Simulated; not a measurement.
Input file for the unnamed code:

Unnamed-code input:
```yaml
crystal:
  lattice:
    - [1.7692155806, 1.0214570917, 7.1121846355]
    - [-1.7692155806, 1.0214570917, 7.1121846355]
    - [0.0, -2.0429141834, 7.1121846355]
  atoms:
    - { symbol: Au, position: [0.0, 0.0, 0.0], spin: 0.02 }
    - { symbol: Cr, position: [0.5, 0.5, 0.5], spin: 3.09 }
    - { symbol: S, position: [0.1076696982, 0.1076696982, 0.1076696982], spin: -0.08 }
    - { symbol: S, position: [0.8923303018, 0.8923303018, 0.8923303018], spin: -0.08 }
kpoints:
  mp_grid: { grid: [9, 9, 9] }
  band_path:
    path:
      - [[0.0, 0.0, 0.0], [0.5, 0.5, 0.5], [0.8195820588, 0.1804179412, 0.5]]  # Γ-T-H_2
      - [[0.5, -0.1804179412, 0.1804179412], [0.5, 0.0, 0.0], [0.0, 0.0, 0.0], [0.3402089706, -0.3402089706, 0.0]]  # H_0-L-Γ-S_0
      - [[0.6597910294, 0.0, 0.3402089706], [0.5, 0.0, 0.5], [0.0, 0.0, 0.0]]  # S_2-F-Γ
      - [VBM, CBM]
    npoints: 16
hamiltonian:
  xc: r2scan
  pseudopotentials: { kind: paw }
magnetization: { spin_polarized: true }
scf:
  n_extra_bands: 10
  convergence: { dr2_threshold: 0.0000000001 }
  occupations: { method: gaussian, width: 0.02 }
checkpoint: { write: static.run }
output:
  forces: true
  stress: true
  eigenvalues: true
  cutoff_correction: 700 eV
  dos:
    e_range: [-15.0, 12.0]
    de: 0.05
    nscf_kmesh: { grid: [14, 14, 14] }
    projected: { site_lists: { cell: [Au, Cr, S] } }
```

Output (shortened):

```
basis.fft_grid_basis auto: the FFT boxes are laid along the combinations [[1, 0, -1], [0, 1, -1], [0, 0, 1]] of the cell's own vectors, 3.538, 3.538 and 7.400 …
Pseudopotentials: kind: paw
Pseudopotential: Au, paw, valence charge 19
Pseudopotential: Cr, paw, valence charge 14
Pseudopotential: S, paw, valence charge 6
Functional definition: r2SCAN
Crystal: 4 atoms, lattice volume = 77.118 Å³
Basis set: ecut = 500 eV, 1969 PW (Γ), FFT grids on a1−a3, a2−a3, a3, exchange–correlation on 108×108×216 points (64 copies of the dense FFT grid, shifted against one another)
Bands: 33, of which v1, the nominal top of the filled ones, is band 23 counted from 1 (22 counted from 0)
Symmetry: 12 space group operations
Space group: R-3m (ITA 166), of the structure as read, at distance tolerance 4.3e-5 Å
k-points: 85 of 729
PAW frozen core: Au, regenerated for the run's functional
PAW frozen core: Cr, regenerated for the run's functional
PAW frozen core: S, regenerated for the run's functional
Initial density: superposition of atomic densities (chi_scale 0.1, normalization cell, long waves kept (reshape's long-wave potential 0.30 eV rms))
Starting moments: Σ|m| = 3.27 μB on 4 of 4 sites
Initial wavefunctions: pseudopotential atomic-orbital guess
Eigensolver: davidson
Functional: x = r2scan, c = r2scan; τ floored in thin density (d = 2e-4 eV/Å³)
SCF iter   1: F=—  HF=-18362.127317 eV  |F-HF|=—  |Δ(HF+E_count)|=         —  Δρ=7.07e-2 (↑7.07e-2 ↓6.02e-2)  dr2=4.41e1  dr2_τ=2.47e-1  dr2_m=1.22e-1  M=2.606 μB ∫|m|=3.207 μB  β_m=1.00  ethr=3.10e-3  ⟨swp⟩=6.1  Hψ=25440  notcnv=0
Mixer restart at iter 1: flushing history
all-band conjugate gradients solve this SCF's bands
preconditioner: auto → Kerker (q_TF=auto, 2.494 Å⁻¹)
spin=Collinear: Kerker preconditioning applied to the charge; magnetization (m = ρ↑ − ρ↓) channel mixes plain (no charge-response kernel on spin).
SCF iter   2: F=—  HF=-18360.662021 eV  |F-HF|=—  |Δ(HF+E_count)|=    1.47e0  Δρ=2.64e-2 (↑2.43e-2 ↓2.64e-2)  dr2=7.86e0  dr2_τ=8.51e-2  dr2_m=3.84e-2  M=2.975 μB ∫|m|=3.297 μB  β_m=0.97  ethr=3.10e-3  ⟨swp⟩=2.9  Hψ=11818  notcnv=0  defer=786  κ⁻¹=1.0e0(r=1)
SCF iter   3: F=—  HF=-18360.828578 eV  |F-HF|=—  |Δ(HF+E_count)|=   1.67e-1  Δρ=1.54e-2 (↑1.54e-2 ↓1.47e-2)  dr2=3.02e0  dr2_τ=6.52e-3  dr2_m=2.80e-3  M=3.000 μB ∫|m|=3.334 μB  β_m=1.00  ethr=3.10e-3  ⟨swp⟩=3.0  Hψ=11086  notcnv=0  defer=776  κ⁻¹=2.5e-2(r=2)
SCF iter   4: F=—  HF=-18360.946462 eV  |F-HF|=—  |Δ(HF+E_count)|=   1.18e-1  Δρ=1.04e-2 (↑8.98e-3 ↓1.04e-2)  dr2=1.09e0  dr2_τ=2.73e-3  dr2_m=3.76e-3  M=3.000 μB ∫|m|=3.346 μB  β_m=1.00  ethr=3.10e-3  ⟨swp⟩=2.0  Hψ=7836  notcnv=0  defer=782  κ⁻¹=5.8e-3(r=3)
SCF iter   5: F=—  HF=-18360.855721 eV  |F-HF|=—  |Δ(HF+E_count)|=   9.07e-2  Δρ=7.10e-3 (↑7.10e-3 ↓6.83e-3)  dr2=2.66e-1  dr2_τ=9.71e-4  dr2_m=2.31e-4  M=3.000 μB ∫|m|=3.350 μB  β_m=1.00  ethr=2.42e-3  ⟨swp⟩=2.3  Hψ=8278  notcnv=0  defer=767  κ⁻¹=9.6e-4(r=4)
SCF iter   6: F=—  HF=-18360.817148 eV  |F-HF|=—  |Δ(HF+E_count)|=         —  Δρ=3.85e-3 (↑3.85e-3 ↓3.77e-3)  dr2=6.59e-2  dr2_τ=3.36e-4  dr2_m=6.63e-4  M=3.000 μB ∫|m|=3.344 μB  β_m=1.00  ethr=5.92e-4  ⟨swp⟩=2.1  Hψ=8608  notcnv=0  defer=773
Mixer restart at iter 6: flushing history
SCF iter   7: F=—  HF=-18360.837473 eV  |F-HF|=—  |Δ(HF+E_count)|=   2.03e-2  Δρ=2.97e-3 (↑2.95e-3 ↓2.97e-3)  dr2=4.58e-2  dr2_τ=2.12e-4  dr2_m=1.08e-5  M=3.000 μB ∫|m|=3.345 μB  β_m=1.00  ethr=1.46e-4  ⟨swp⟩=2.0  Hψ=6285  notcnv=0  defer=773  κ⁻¹=1.0e0(r=1)
SCF iter   8: F=—  HF=-18360.865940 eV  |F-HF|=—  |Δ(HF+E_count)|=   2.85e-2  Δρ=1.86e-3 (↑1.86e-3 ↓1.63e-3)  dr2=2.36e-2  dr2_τ=6.48e-5  dr2_m=5.83e-5  M=3.000 μB ∫|m|=3.350 μB  β_m=1.00  ethr=1.02e-4  ⟨swp⟩=2.0  Hψ=6622  notcnv=0  defer=773  κ⁻¹=2.0e-2(r=2)
SCF iter  25: F=-18360.874029 eV  HF=-18360.874029 eV  |F-HF|=1.46e-11  |Δ(HF+E_count)|=    0.00e0  Δρ=1.16e-7 (↑1.16e-7 ↓4.16e-8)  dr2=1.39e-11  dr2_τ=2.18e-13  dr2_m=1.92e-12  M=3.000 μB ∫|m|=3.353 μB  ethr=1.00e-12  ⟨swp⟩=9.2  Hψ=26583  notcnv=0
SCF 1 converged in 25 iterations: F = -18360.874029 eV  dr2 = 1.39e-11
Stability not checked (another_mixer)
NSCF: frozen V_eff on 32 k-points
NSCF: frozen V_eff on 32 k-points
NSCF: frozen V_eff on 32 k-points
NSCF: frozen V_eff on 32 k-points
NSCF: frozen V_eff on 8 k-points
NSCF: frozen V_eff on 6 k-points
NSCF: frozen V_eff on 32 k-points
NSCF: frozen V_eff on 1 k-points
NSCF: frozen V_eff on 18 k-points
NSCF: frozen V_eff on 20 k-points
NSCF: frozen V_eff on 15 k-points
NSCF: frozen V_eff on 15 k-points
NSCF: frozen V_eff on 20 k-points
NSCF: frozen V_eff on 4 k-points
NSCF: frozen V_eff on 10 k-points
NSCF: frozen V_eff on 3 k-points
NSCF: frozen V_eff on 132 k-points
NSCF: frozen V_eff on 288 k-points
SCF converged after 25 iterations
Magnetization: 3.0000 μB (24.0000 up, 21.0000 down)
Absolute magnetization: 3.3538 μB (∫|ρ↑−ρ↓|, with the PAW one-centre terms)
Spin contamination: 0.0599 ħ² per cell (⟨S²⟩ above its minimum at these occupations)
Per-site moments (μB) at R_I (Å): [(-0.008146329896530429, 0.9476363818931155), (2.747716608542646, 0.9898328937521833), (-0.05134852953010087, 0.9476363818931155), (-0.05134852953010101, 0.9476363818931163)]
Free energy (F): -18360.874029 eV
Harris-Foulkes:  -18360.874029 eV  (|F-HF|=1.46e-11)
Internal energy: -18360.874029 eV  (E = F + TS)
E sigma→0 (E₀):  -18360.874029 eV
Estimated correction to a cutoff of 700 eV: -0.005492 eV
Fermi energy:    10.160948 eV
--- Per-component energies (eV) ---
  E_band       = -673.605260
  E_kinetic    = 1161.882987
  E_local      = -4692.732963  (includes V_loc(G=0)·N_el)
  E_nonlocal   = 213.653030
  E_hartree    = 1965.726505
  E_xc         = -538.405767
  E_vxc        = -694.795209  (∫ρ·V_xc dr)
  E_paw        = -12155.376615  (= ΣΔE_a)
  E_vpaw       = -635.589972  (= ΣTr[D̂ρ^β])
  E_aug_tail   = 0.000948  (compensation charges beyond the density's cutoff)
  E_vtau       = 42.522741  (kinetic-family band-sum trace: ∫τ·v_τ [+ j·A + Jᵃ·Aᵃ] dr)
  E_ewald      = -4314.953970
  E_core_change = -0.668185  (= ΣΔE_core)
  E_smearing   =  0.000000  (= −TS)
  E_closure    = 0.000000  (closes the sum)
  Σ components = -18360.874029   (vs F -18360.874029, Δ=0.00e0)
  [band-id]    e_kinetic+e_local+e_nonlocal+2·e_hartree+e_vxc+e_vpaw+e_augmentation_tail+e_vtau = -673.605427   (vs E_band -673.605260, Δ=-1.67e-4)
--- Forces (eV/Å), atoms counted from 1 ---
  atom   1  Au     0.00000000     0.00000000     0.00000000
  atom   2  Cr     0.00000000     0.00000000     0.00000000
  atom   3  S      0.00000000     0.00000000     0.00105582
  atom   4  S      0.00000000     0.00000000    -0.00105582
  max |Σ_I F_I| component: 1.85e-17 eV/Å
--- Stress (GPa, compression-positive) ---
       -0.002637       0.000000       0.000000
        0.000000      -0.002637       0.000000
        0.000000       0.000000       0.003379
  P = ⅓ Tr σ = -0.0006 GPa (-0.006 kbar)
  The stress holds the Pulay correction. Without it, at fixed plane waves, as pw.x and ABINIT print it: P = -0.0507 GPa
  The stress includes an estimate of the error left by incomplete SCF convergence (largest component 0.0000 GPa).
--- Band table (eV; the first three rows and the last of 170) ---
  k-point 0 ↑: bands = ["-97.0829", "-66.1743", "-48.2849", "-47.7780", "-47.7780", "-36.3568", "-36.3568", "-36.3465", "-5.3064", "-3.5316", "2.0242", "5.3360", "5.3360", "5.3388", "6.5787", "6.5787", "6.7068", "6.7068", "7.5103", "7.6398", "7.9224", "7.9224", "8.8514", "8.8514", "12.5501", "12.5501", "12.9072", "15.2004", "17.5945", "18.1695", "18.1695", "18.7707", "20.8888"]
  k-point 1 ↑: bands = ["-97.0829", "-66.1741", "-48.2848", "-47.7794", "-47.7784", "-36.3597", "-36.3575", "-36.3460", "-5.1844", "-3.5016", "2.1344", "5.0642", "5.3660", "5.4799", "6.5237", "6.5703", "6.6600", "6.7398", "7.4458", "7.6356", "7.7212", "7.8457", "8.6990", "9.0267", "12.0434", "12.3852", "13.0383", "15.9189", "17.6875", "18.2369", "18.6315", "18.7212", "20.0783"]
  k-point 2 ↑: bands = ["-97.0828", "-66.1736", "-48.2845", "-47.7829", "-47.7793", "-36.3672", "-36.3593", "-36.3449", "-4.8471", "-3.4324", "2.4246", "4.5514", "5.4357", "5.7150", "6.0981", "6.4343", "6.7473", "6.8941", "6.9515", "7.2727", "7.7317", "8.0370", "8.6054", "9.1196", "11.5182", "12.1005", "13.2136", "16.1348", "17.4126", "18.2771", "18.5913", "19.3227", "19.5359"]
  k-point 84 ↓: bands = ["-97.0928", "-62.4184", "-48.3026", "-47.7918", "-47.7908", "-32.6003", "-32.5386", "-32.5356", "-4.9081", "-4.0451", "4.2167", "4.5122", "5.5396", "5.8079", "5.9363", "6.4995", "6.5249", "6.6744", "6.6878", "8.9419", "9.2888", "11.6158", "11.9142", "12.5107", "13.0194", "13.3075", "13.9072", "17.0635", "17.4730", "18.7105", "19.3462", "20.2641", "20.7298"]
  band table: 33 of 33 bands, residual norms ≤ 1.0e-3 eV
```

Cost: about 5 core-minutes (a rough figure) on shared cores.

The workflow started from an entry of the Crystallography Open Database (COD); the relaxed space group is not among those it files for this formula. COD files the formula under space group No. 160, a subgroup of this cell's R-3m that lacks the inversion centre. Its standing as an ambient phase is unchecked. The cell was relaxed with r²SCAN under the symmetry of its start; whether a distortion lowers the energy is not shown. The final state is ferromagnetic, the only order run, not a proven ground state. The cell computed holds one magnetic atom, so no antiferromagnetic order was within reach. Other orbital occupations within this spin state were not tried. No Hubbard U is applied. Spin–orbit coupling is left out wherever it is not named.

Potentials: the later of the program's two PAW sets.

The unnamed code is a plane-wave DFT program.
